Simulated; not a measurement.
Mg (simple hexagonal, space group No. 191) at seven volumes, the unnamed program at the PBEsol level (PAW), shape and atoms relaxed at each. One row is withheld.

```
V (Å³/atom)  P (GPa)
-----------  -------
22.738             ?
23.487          1.96
24.237          0.91
24.987          0.00
25.736         -0.78
26.486         -1.45
27.236         -2.03
```

Question: Fit the shown pressures and predict the withheld one.

Answer: P = (3/2)B₀(x^(7/2) − x^(5/2))[1 + (3/4)(B′ − 4)(x − 1)] with x = (V₀/V)^(2/3). Least squares on the six rows gives V₀ = 24.988 Å³/atom, B₀ = 28.0 GPa, B′ = 3.99. At V = 22.738, x = 1.0649 and P = 3.19 GPa. The run itself gave 3.18 GPa.

Space group P6/mmm (simple hexagonal). The workflow started from a Materials Project entry (that database holds measured and hypothetical structures alike); the Crystallography Open Database copy checked does not list it. It is not the phase usual at ambient conditions (space group No. 194). Symmetry was held in the PBEsol relaxation. At this level the phase is dynamically unstable (imaginary phonons).

Potentials: the earlier of the program's two PAW sets. The files were generated under PBE; for other functionals the program regenerates the frozen cores, and for LDA and PBEsol the local potential too.
